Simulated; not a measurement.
LiNbO₂ in space group P6_3/mmc (No. 194; Li on 2a, Nb on 2d, O on 4f), DFT-PBEsol with PAW potentials, all energies at zero smearing, with the estimated change up to a 700 eV cutoff added, with one set of potentials and settings (totals compare only within such a set). Cell of 8 atoms (2 Li, 2 Nb, 4 O): -11649.983 eV.

| element | reference phase | E (eV/atom) |
|---|---|---|
| Li | Fm-3m, 1 atoms in the cell | -203.0014 |
| Nb | Im-3m, 1 atoms in the cell | -4495.4542 |
| O | C2/m, 4 atoms in the cell, spin-polarised | -558.3554 |

Formation energy per atom, worked out: (-11649.983 − 2×(-203.0014) − 2×(-4495.4542) − 4×(-558.3554))/8 = -2.456 eV/atom (-237 kJ per mol of atoms), at 0 K, without zero-point energy or fitted corrections.

The first step of the workflow began from a Materials Project structure, measured or hypothetical; the Crystallography Open Database files this formula in space group No. 194, but the cells were not matched. Whether it is the stable phase at ambient conditions was not checked. The PBEsol relaxation kept the symmetry of its start; whether a distortion lowers the energy is not shown. The run is not spin-polarised. The references are the lowest solids computed at this level, not always the standard phases (solids in place of the gases).

Potentials: the later of the program's two PAW sets.
